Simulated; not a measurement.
SiO2 in space group I-42d (No. 122; Si on 4a, O on 8d) under volume change, r²SCAN in a plane-wave PAW code, shape and atoms relaxed at each volume.

| V (Å³/atom) | E − E(relaxed) (meV/atom) | P (GPa) | gap on the k-mesh (eV) |
|---|---|---|---|
| 13.567 | 9.8 | 2.48 | 6.93 |
| 14.015 | 4.2 | 1.55 | 6.80 |
| 14.462 | (withheld) | (withheld) | (withheld) |
| 14.909 | 0.0 | 0.01 | 6.56 |
| 15.356 | (withheld) | (withheld) | (withheld) |
| 15.804 | 3.6 | -1.35 | 6.33 |
| 16.251 | 7.9 | -1.81 | 6.23 |

**Question.** Some entries are withheld; supply them.

**Answer.** 
- 15.356, E − E(relaxed) (meV/atom): 0.9
- 15.356, P (GPa): -0.68
- 15.356, gap on the k-mesh (eV): 6.44
- 14.462, E − E(relaxed) (meV/atom): 1.0
- 14.462, P (GPa): 0.76
- 14.462, gap on the k-mesh (eV): 6.68

**Question.** What does a third-order Birch–Murnaghan fit give for V₀, B₀ and B′?

**Answer.** V₀ = 14.90 Å³/atom, B₀ = 23.7 GPa, B′ = 2.4.

**Question.** How does the gap respond to pressure near equilibrium?

**Answer.** dE_g/d ln V ≈ -3.9 eV, so dE_g/dP = −(dE_g/d ln V)/B₀ ≈ 160 meV/GPa (for the gap sampled on this mesh).

The first step of the workflow began from a Materials Project structure, measured or hypothetical; the Crystallography Open Database copy checked does not list it. It is not the phase stable at ambient conditions, α-quartz (space group No. 152 or 154, by handedness). Symmetry was held in the r²SCAN relaxation; its stability against distortions is not shown here.

Potentials: the later of the program's two PAW sets.
